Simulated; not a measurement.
Bi:
```
CELL_PARAMETERS angstrom
      0.00000     3.58291     3.58291
      3.58291     0.00000     3.58291
      3.58291     3.58291     0.00000
ATOMIC_POSITIONS crystal
  Bi 0.00000 0.00000 0.00000
  Bi 0.25000 0.25000 0.25000
```

Relaxed with PBEsol. Special points in fractions of this cell's reciprocal vectors: Γ (0.000, 0.000, 0.000); X (0.500, 0.000, 0.500); U (0.625, 0.250, 0.625); K (0.375, 0.375, 0.750); L (0.500, 0.500, 0.500); W (0.500, 0.250, 0.750).

Problem. List the band energies nearest the Fermi level at these points for the unnamed program at the PBEsol with spin–orbit coupling level (PAW).

Solution. In eV from the Fermi level; about four levels below and three above (degenerate sets whole), none deeper than 8.9 eV; points with the same levels are listed once.

| k | below | above |
|---|---|---|
| Γ | -0.33 -0.33 -0.33 -0.33 -0.18 -0.18 | 1.74 1.74 1.74 1.74 |
| X | -0.12 -0.12 -0.12 -0.12 | 4.54 4.54 4.54 4.54 |
| U | -2.62 -2.62 -0.36 -0.36 | 1.39 1.39 3.61 3.61 |
| L | -2.33 -2.33 -1.20 -1.20 | 1.63 1.63 2.74 2.74 |
| W | -3.50 -3.50 -2.89 -2.89 | 0.18 0.18 1.57 1.57 |

Space group Fd-3m (diamond). The start of the workflow was typed in or built on a structure type; neither database checked (COD, Materials Project) lists it. It is not the phase usual at ambient conditions (space group No. 166). Symmetry was held in the PBEsol relaxation. At this level the phase is mechanically unstable.

Potentials: the earlier of the program's two PAW sets. The files were generated under PBE; for other functionals the program regenerates the frozen cores, and for LDA and PBEsol the local potential too.
